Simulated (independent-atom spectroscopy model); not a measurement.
# X-ray reflectivity of W / Al₂O₃

Simulated: specular X-ray reflectivity by Parratt recursion with Névot-Croce roughness and Henke factors; no beam divergence or background; θ is the grazing angle of incidence, not 2θ. Photon energy 17479.3 eV; layers from the top.

| layer | density (g/cm³) | thickness (nm) | roughness of its top (nm) |
| --- | --- | --- | --- |
| W | 16.48 | 41 | 0.69 |
| Al₂O₃ | 3.95 | substrate | 0.12 |

| θ (°) | log₁₀ R |
| --- | --- |
| 0.06 | -0.02 |
| 0.07 | -0.03 |
| 0.08 | -0.03 |
| 0.09 | -0.03 |
| 0.1 | -0.04 |
| 0.11 | -0.04 |
| 0.12 | -0.05 |
| 0.13 | -0.05 |
| 0.14 | -0.06 |
| 0.15 | -0.07 |
| 0.16 | -0.07 |
| 0.17 | -0.08 |
| 0.18 | -0.09 |
| 0.19 | -0.11 |
| 0.2 | -0.12 |
| 0.21 | -0.15 |
| 0.22 | -0.18 |
| 0.23 | -0.23 |
| 0.24 | -0.35 |
| 0.25 | -0.54 |
| 0.26 | -0.76 |
| 0.27 | -0.86 |
| 0.28 | -1.08 |
| 0.29 | -1.17 |
| 0.3 | -1.19 |
| 0.31 | -1.51 |
| 0.32 | -1.50 |
| 0.33 | -1.43 |
| 0.34 | -1.73 |
| 0.35 | -1.93 |
| 0.36 | -1.68 |
| 0.37 | -1.76 |
| 0.38 | -2.22 |
| 0.39 | -2.17 |
| 0.4 | -1.90 |
| 0.41 | -2.04 |
| 0.42 | -2.60 |
| 0.43 | -2.46 |
| 0.44 | -2.13 |
| 0.45 | -2.24 |
| 0.46 | -2.83 |
| 0.47 | -2.86 |
| 0.48 | -2.39 |
| 0.49 | -2.39 |
| 0.5 | -2.87 |
| 0.51 | -3.45 |
| 0.52 | -2.70 |
| 0.53 | -2.54 |
| 0.54 | -2.83 |
| 0.55 | -3.88 |

The reflectivity stays below one half from 0.24° on. Away from its ends the grid shows 6 minima deeper than 0.02 in log₁₀ R, and log₁₀ R is -3.9 at 0.55°.
